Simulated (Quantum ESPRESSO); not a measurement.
¹¹⁹Sn Mössbauer quadrupole splitting in SnF4

```xyz
5
Lattice="-2.0392 2.0392 3.8847 2.0392 -2.0392 3.8847 2.0392 2.0392 -3.8847" Properties=species:S:1:pos:R:3 pbc="T T T"
Sn     0.0000     0.0000     0.0000
F      0.0000     0.0000     5.8706
F      0.0000     0.0000     1.8987
F      0.0000     2.0392     0.0000
F      2.0392     0.0000     0.0000
```
The geometry is a computed Materials Project entry, not a measured one. It is SnF4 in I4/mmm; whether this form has been observed was not checked. Stability against distortions was not tested.

Cores are frozen. Against all-electron runs on small test molecules, this scheme's |Vzz| missed by −6 to +4 % (−29 % in KF) on F. Sn had no test against all-electron runs. Spin–orbit coupling is left out, a limit on Sn.

Question: Which quadrupole splittings follow from a PBE PAW density (pw.x of a modified build of Quantum ESPRESSO, JTH datasets) with the all-electron reconstruction of Petrilli and co-workers (22.5 Ha, k-mesh 8×8×8 through Γ), with |Q| = 0.132 barn for the excited I = 3/2 Mössbauer level and E_γ = 23.875 keV? Use Δ = ½|eQVzz|(1 + η²/3)^½ c/E_γ, as seen without magnetic splitting.

Answer: 
| site | Vzz (10²¹ V/m²) | η | Δ (mm/s) |
|---|---|---|---|
| Sn (atom 1) | -22.81 | 0.00 | 1.89 |
